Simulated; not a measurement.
# Energy ranking of Ta₂Al₃ structures

These are results of an electronic-structure code, DFT PBE, scalar-relativistic, plane waves, PAW, not measurements. All cells share a 420 eV cutoff and Γ-centred k meshes spaced at most about 0.3 Å⁻¹ (about 0.25 or finer for metals, 2π included). No spin polarisation.

The zero of energy is the elements' standard structures at the same level; no fitted shifts are applied.

These are static total energies at zero pressure. Only the structures computed here compete, so a lower one can exist. These runs have no spin–orbit coupling, which can matter for Ta.

Invented guesses were relaxed alike, and ends that match in structure were merged. ΔE counts from the first row. Coordination counts all near atoms (those within 1.25 times the shortest distance at each site; a plus sign parts nearer from farther groups; a slash parts the counts of unlike sites). The ends were matched against large subsets of the Crystallography Open Database and the Materials Project, so a missing match doesn't prove that a structure is unreported.

| # | reached from | type and space group | atoms | Å³/atom | coordination | ΔE (meV/atom) | gap on mesh (eV) | in databases |
| --- | --- | --- | --- | --- | --- | --- | --- | --- |
| 1 | Ga3Ni2 type (P-3m1) | P-3m1 (No. 164) | 5 | 19.6 | Ta 11, Al 6/8+3 | 0 | 0.00 | no match |
| 2 | Pr2O3 type (P321), changed on relaxing | P-62m (No. 189) | 5 | 19.3 | Ta 9, Al 10 | 202 | 0.00 | no match |
| 3 | random cell | P6/mmm (No. 191) | 5 | 24.9 | Ta 2/8, Al 6 | 740 | 0.00 | no match |
| 4 | Ag2O3 type (Pn-3m) | Pn-3m (No. 224) | 10 | 23.3 | Ta 6, Al 4+4 | 1071 | 0.00 | no match |
| 5 | random cell | Pm-3m (No. 221) | 5 | 22.0 | Ta 6/12+8, Al 2 | 1285 | 0.00 | no match |

The lowest: Space group P-3m1 (No. 164), trigonal, a = 4.523 Å, c = 5.546 Å. Around Ta lie 5 Al at 2.69–2.79 Å, 3 Ta at 2.91 Å and 3 Al at 3.00 Å; Al on a site of symmetry 3m has 2 Ta at 2.76–2.79 Å, 3 Al at 2.92 Å, 3 Ta at 3.00 Å and 3 Al at 3.37 Å; Al on a site of symmetry -3m is surrounded by 6 Ta at 2.69 Å and 6 Al at 3.37 Å. Its energy over the elements is +0.11 eV/atom. A positive value: parting into the elements would lower its energy. An observed structure of this formula, if there is one, may be missing.

Space group P-3m1 (No. 164). a = 4.523 Å, b = 4.523 Å, c = 5.546 Å, α = 90.00°, β = 90.00°, γ = 120.00°
```
atom  site  symmetry       x       y       z
  Ta    2d       3m.  0.6667  0.3333  0.8850
  Al    2d       3m.  0.6667  0.3333  0.3827
  Al    1a      -3m.  0.0000  0.0000  0.0000
```

The second: Space group P-62m (No. 189), hexagonal, a = 4.907 Å, c = 4.625 Å. Around Ta lie 6 Al at 2.82 Å and 3 Ta at 2.83 Å; Al has 6 Al at 2.79–2.93 Å and 4 Ta at 2.82 Å. Counting all near atoms, the first has Ta 11, Al 6/8+3 and the second has Ta 9, Al 10. Cells relaxed within their symmetry can be saddle points. Some structure types and database cells were kept out of the candidates from the start, so a known form may be missing.
